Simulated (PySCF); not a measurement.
# Cl2OTa+ (SMILES [O]=[Ta+]([Cl])[Cl]): values from several kinds of calculation

**Molecular properties.** Highest occupied level: -16.26 eV (CAM-B3LYP/def2-TZVPD, PySCF) [1]. Highest occupied level: -13.56 eV (PBE/def2-TZVPD, PySCF) [2]. Highest occupied level: -13.88 eV (r2SCAN/def2-TZVPD, PySCF) [2]. Mean static polarisability: 60.2 bohr³ (CAM-B3LYP/def2-TZVPD, PySCF) [1]. Mean static polarisability: 61.9 bohr³ (PBE/def2-TZVPD, PySCF) [2]. Mean static polarisability: 60.2 bohr³ (r2SCAN/def2-TZVPD, PySCF) [2]. Orbital gap: 7.22 eV (CAM-B3LYP/def2-TZVPD, PySCF) [1]. Orbital gap: 2.99 eV (PBE/def2-TZVPD, PySCF) [2]. Orbital gap: 3.52 eV (r2SCAN/def2-TZVPD, PySCF) [2].

[1] gas phase, geometry B3LYP-D3(BJ)/def2-SVP. [2] gas phase, geometry PBE0-D3(BJ)/def2-SVP.

Each value carries the errors of the level beside it; levels differ from row to row.
